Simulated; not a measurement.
TiS2:
Space group P-3m1 (No. 164); a = 3.315 Å, b = 3.315 Å, c = 5.446 Å, α = 90.00°, β = 90.00°, γ = 120.00°

```tsv
atom	site	symmetry	x	y	z
Ti	1a	-3m.	0.0000	0.0000	0.0000
S	2d	3m.	0.3333	0.6667	0.2609
```

Relaxed at zero pressure with the unnamed program at the LDA level (PAW).

Task: The volume is raised by 6 % and shape and atoms relax at that volume. What pressure results, and how do the axes share the change?

Result: -1.9 GPa; a 0.9 %, b 0.9 %, c 4.1 %; the energy rises by 7 meV/atom.

Task: Give the new structure.

Result: 
Space group P-3m1 (No. 164); a = b = 3.345 Å, c = 5.671 Å, α = β = 90.00°, γ = 120.00°

```csv
atom,site,symmetry,x,y,z
Ti,1a,-3m.,0.0000,0.0000,0.0000
S,2d,3m.,0.3333,0.6667,0.2495
```

The phase is kept; no other phase was compared at this pressure.

The cell was relaxed with LDA under the symmetry of its start; phonons on a q-mesh show no instability. The run is not spin-polarised. A crystal of weakly bound layers computed without a dispersion correction: the cell and the soft elastic constants depend strongly on that.

Potentials: the later of the program's two PAW sets.
